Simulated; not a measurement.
Given:

Zr:
```yaml
crystal:
  lattice:
    - [4.97143, 0.00000, 0.00000]
    - [-2.48572, 4.30539, 0.00000]
    - [0.00000, 0.00000, 3.11211]
  atoms:
    - { symbol: Zr, position: [0.00000, 0.00000, 0.00000] }
    - { symbol: Zr, position: [0.66667, 0.33333, 0.50000] }
    - { symbol: Zr, position: [0.33333, 0.66667, 0.50000] }
```

This is the PBEsol-relaxed structure. Tensor components refer to the Cartesian frame of this cell.

Q: All from PBEsol in a plane-wave PAW code, unless another level is named. Give the bulk modulus (Birch–Murnaghan fit).

A: 102 GPa.

Q: Give the elastic constants (relaxed ions, GPa).

A: C11 = 173, C12 = 81.1, C13 = 51.1, C33 = 205, C44 = 31.9.

Space group P6/mmm. This is a known high-pressure phase of the composition, computed here at zero pressure and temperature. The PBEsol relaxation kept the symmetry of its start; of distortions, only those at the zone centre were tested. No spin polarisation was allowed. As this level gives no gap, shear constants depend on the k-mesh and smearing (Fermi–Dirac, 0.1 eV here).

Potentials: the earlier of the program's two PAW sets. The files were generated under PBE; for other functionals the program regenerates the frozen cores, and for LDA and PBEsol the local potential too.
